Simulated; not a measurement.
## ZnAu: from a starting cell to a relaxed one

The start is a generated cell, ZnAu placed in the AFLOW prototype AB_oC8_63_c_c (B33, as in CrB). Cell shape, volume and atoms are optimised at zero target pressure with PBE (plane waves to 420 eV, PAW, scalar-relativistic). First-step values are on the input's coarse k-mesh.

Input (later rounds restart from its end on a renewed k-mesh):
Input:
```yaml
crystal:
  lattice:
    - [1.817337, -4.8023781, 0]
    - [1.817337, 4.8023781, 0]
    - [0, 0, 3.5814634]
  atoms:
    - { symbol: Au, position: [0.564, 0.436, 0.25] }
    - { symbol: Au, position: [0.436, 0.564, 0.75] }
    - { symbol: Zn, position: [0.85475, 0.14525, 0.25] }
    - { symbol: Zn, position: [0.14525, 0.85475, 0.75] }
basis: { ecutwfc: 420, ecutrho_ratio: 4, xc_grid: 2, fft_grid_basis: typed }
kpoints: { mp_grid: { grid: [10, 10, 9] } }
hamiltonian:
  xc: pbe
  dispersion: none
  pseudopotentials: { kind: paw }
scf: { occupations: { method: fermi_dirac, width: 0.05 } }
relax: { f_tol: 0.01, max_steps: 100, cell: { stress_tol: 0.02 } }
output: { forces: true, stress: true }
```

### Question
What pressure does the first self-consistent step give?

### Answer
+56.5 GPa (positive: the cell is compressed).

### Question
Which atoms feel the largest initial force, and how large is it?

### Answer
14.17 eV/Å, on Au1, Au2 (atoms numbered as listed).

### Question
How much energy is released per atom?

### Answer
1.34 eV/atom.

### Question
How does the volume change?

### Answer
+7.9 %, from 15.63 to 16.86 Å³/atom.

### Question
How do the shortest distances between atoms change?

### Answer
The closest pairs of elements (up to four, under 3.6 Å), start → end: Au–Au 2.17 → 2.87 Å; Au–Zn 2.67 → 2.68 Å; Zn–Zn 3.25 → 2.87 Å.

### Question
Write out the relaxed structure.

### Answer

Space group Cmcm (No. 63); a = 2.8683 Å, b = 10.7151 Å, c = 4.3875 Å, α = β = γ = 90.00°

```tsv
atom	site	symmetry	x	y	z
Au	4c	m2m	0.0000	0.5913	0.2500
Zn	4c	m2m	0.0000	0.1581	0.7500
```
(The calculation used a cell of 4 atoms; values per cell refer to that cell.)

The space group stays Cmcm (No. 63) (the run could not lower it), with 4 atoms in the primitive cell. Final values are on a 17×17×11 k-mesh of the relaxed cell. No spin polarisation in the result.

The run could not lose the symmetry of its start: the end is stationary, and may be a saddle point rather than a minimum.

The relaxed structure here is a generated cell of ZnAu: the first start was made by placing the elements on the sites of a structure type, and the end was not matched to a known phase here, so it may be hypothetical. Known forms of ZnAu include space group No. 221.
